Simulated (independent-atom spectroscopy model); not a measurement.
KFeS₂O₈: photoelectron survey

Material: KFeS₂O₈, density 2.892 g/cm³ (from a cell in the Crystallography Open Database). Simulated survey. Each area is atoms × Dirac-Hartree-Slater cross section × dipole angular factor (unpolarised light) × TPP-2M mean free path, with flat transmission and tabulated elemental binding energies, so there are no chemical shifts. The TPP-2M gap parameter is set to 0, which shortens the paths if the solid is an insulator. At this photon energy non-dipole terms are ignored and TPP-2M is extrapolated. Listed are full shells bound by more than 14 eV, with kinetic energy above 150 eV and area above 1 % of the strongest (a doublet is listed only if both partners pass the cuts on binding and kinetic energy, and then whole if its stronger partner passes 1 %); Auger lines and the 2s levels of N, O and F are left out, and shallow levels are bands in real solids.

Input settings:

```yaml
task: "xps"
elements: ["K", "Fe", "S", "O"]
counts: [1, 1, 2, 8]
density: 2.892   # g/cm^3
photon_energy: 2984.3   # eV
source_analyser_angle: 90   # deg
valence_electrons: 69
tpp_gap_parameter: 0.0   # eV
```

Conditions: photon energy 2984.3 eV, 90° between source and analyser.

Peaks as binding energy (eV) (assignment, relative intensity): 18.3 (K 3p, 1.3), 34.8 (K 3s, 2.2), 52.7 (Fe 3p, 7.7), 91.3 (Fe 3s, 6.3), 162.5 (S 2p3/2, 6.3), 163.6 (S 2p1/2, 3.3), 230.9 (S 2s, 19.7), 294.6 (K 2p3/2, 8.1), 297.3 (K 2p1/2, 4.2), 378.6 (K 2s, 16.4), 532.0 (O 1s, 100.0), 706.8 (Fe 2p3/2, 35.8), 719.9 (Fe 2p1/2, 18.7), 844.6 (Fe 2s, 33.7), 2472.0 (S 1s, 90.4).

Task: How do the shares of the listed intensity compare with the atomic fractions?

Result: S: 33.8 % of the intensity, 16.7 % of the atoms; Fe: 28.9 % of the intensity, 8.3 % of the atoms; O: 28.2 % of the intensity, 66.7 % of the atoms; K: 9.1 % of the intensity, 8.3 % of the atoms. Subshell cross sections and mean free paths differ from peak to peak.
